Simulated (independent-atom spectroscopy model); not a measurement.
## Neutron scattering length density of GaAs

Material: GaAs, density 5.32 g/cm³ (nominal value). Computed from tabulated neutron scattering lengths and cross sections; absorption goes as the wavelength, and magnetic scattering is left out.

Input settings:

```yaml
task: "neutron"
elements: ["Ga", "As"]
counts: [1, 1]
density: 5.32   # g/cm^3
wavelength: 4.75   # A
hydrogen: "none present"
```

Wavelength 4.75 Å.

```
Scattering length density                                : 3.07 × 10⁻⁶ Å⁻²
Critical q                                               : 0.0124 Å⁻¹
Absorption coefficient                                   : 0.424 cm⁻¹
Incoherent coefficient                                   : 0.00487 cm⁻¹
N × coherent cross section (no crystal structure)        : 0.268 cm⁻¹
1/e length, absorption and incoherent                    : 23.3 mm
X-ray scattering length density at Cu Kα (rₑNΣf₁, Henke) : 38.6 × 10⁻⁶ Å⁻²
```
